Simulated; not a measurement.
# Relaxation of NiAu

Theory: DFT PBE, scalar-relativistic, plane waves, PAW. Settings: 420 eV cutoff, 18×18×18 k-mesh, Gaussian smearing of 0.10 eV, collinear spin.

What was changed in AgPd: Ag → Au, Pd → Ni on all its sites, cell and atoms relaxed.

Spin-orbit coupling is left out, which matters for the bands and energies of heavy elements.

Input:

```yaml
crystal:
  lattice:
    - [1.4071372795, 0.8124110871, 4.274995748]
    - [-1.4071372795, 0.8124110871, 4.274995748]
    - [0.0, -1.6248221742, 4.274995748]
  atoms:
    - { symbol: Au, position: [0.0, 0.0, 0.0] }
    - { symbol: Ni, position: [0.5, 0.5, 0.5], spin: 0.58 }
basis:
  ecutwfc: 420
kpoints:
  mp_grid: { grid: [18, 18, 18] }
hamiltonian:
  xc: pbe
scf:
  occupations: { method: gaussian, width: 0.1 }
output:
  forces: true
  stress: true
  eigenvalues: true
  populations: true
magnetization:
  spin_polarized: true
relax:
  adjacent_minimum: "off"
  f_tol: 0.01
  max_steps: 60
  cell: { stress_tol: 0.1 }
```

F is the free energy. Steps run on the plane waves of an earlier cell, but the last one, and at times one on the way, on a freshly chosen basis, so a repeated geometry can differ a little in energy.

Steps:

| step | F − F(1) (eV) | largest force component (eV/Å) | V (Å³/atom) | P (GPa) |
| --- | --- | --- | --- | --- |
| 1 | 0.0000 | 0.000 | 14.661 | 0.26 |
| 2 | -0.0002 | 0.000 | 14.687 | -0.03 |
| 3 | -0.0002 | 0.000 | 14.676 | 0.08 |
| 4 | -0.0002 | 0.000 | 14.684 | 0.00 |
| 5 | -0.0002 | 0.000 | 14.684 | 0.00 |

Relaxed structure:

```xyz
2
Lattice="1.4058 0.8116 4.2901 -1.4058 0.8116 4.2901 0.0000 -1.6232 4.2901" Properties=species:S:1:pos:R:3 pbc="T T T"
Au    0.0000    0.0000    0.0000
Ni    0.0000    0.0000    6.4352
```

The structure is trigonal, space group R-3m (No. 166). The conventional cell has a = 2.812 Å, b = 2.812 Å, c = 12.870 Å, α = 90.00°, β = 90.00°, γ = 120.00°. Au (site symmetry -3m) is surrounded by 6 Ni at 2.69 Å and 6 Au at 2.81 Å. Ni (site symmetry -3m) is surrounded by 6 Au at 2.69 Å and 6 Ni at 2.81 Å.

The run converged. The run took of the order of 90 core-seconds.